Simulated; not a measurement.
BeSnN2:
```
CELL_PARAMETERS angstrom
      1.64552     0.95004     5.25472
     -1.64552     0.95004     5.25472
      0.00000    -1.90008     5.25472
ATOMIC_POSITIONS crystal
  Sn 0.50000 0.50000 0.50000
  Be 0.00000 0.00000 0.00000
  N  0.90299 0.90299 0.90299
  N  0.09701 0.09701 0.09701
```

Relaxed with PBEsol. Special points in fractions of this cell's reciprocal vectors: Γ (0.000, 0.000, 0.000); T (0.500, 0.500, 0.500); H2 (0.812, 0.188, 0.500); H0 (0.500, -0.188, 0.188); L (0.500, 0.000, 0.000); S0 (0.344, -0.344, 0.000); S2 (0.656, 0.000, 0.344); F (0.500, 0.000, 0.500).

List the band energies nearest the valence-band maximum at these points for PBEsol (plane waves, PAW).

In eV from the valence-band maximum; about four levels below and three above (degenerate sets whole), none deeper than 8.9 eV; points with the same levels are listed once.

```tsv
k	below	above
Γ	-1.09 -1.09 -0.21 -0.21	1.32 4.39 7.13
T	-0.68 -0.68 -0.65 -0.65	3.45 3.54 6.67
H2	-4.60 -3.27 -1.48 -1.31	4.04 4.78 6.29
L	-2.71 -2.57 -1.77 -0.74	1.84 4.84 6.07
S0	-4.54 -3.37 -1.49 -1.34	3.82 5.10 6.27
F	-3.29 -2.92 -1.77 -0.03	4.03 4.14 6.97
```

Space group R-3m. The start of the workflow was typed in or built on a structure type; neither database checked (COD, Materials Project) lists it. Its standing as an ambient phase is unchecked. The cell was relaxed with PBEsol under the symmetry of its start; of distortions, only those at the zone centre were tested. Scalar-relativistic: spin–orbit coupling is off unless named, which matters more the heavier the elements.

Potentials: the earlier of the program's two PAW sets. The files were generated under PBE; for other functionals the program regenerates the frozen cores, and for LDA and PBEsol the local potential too.
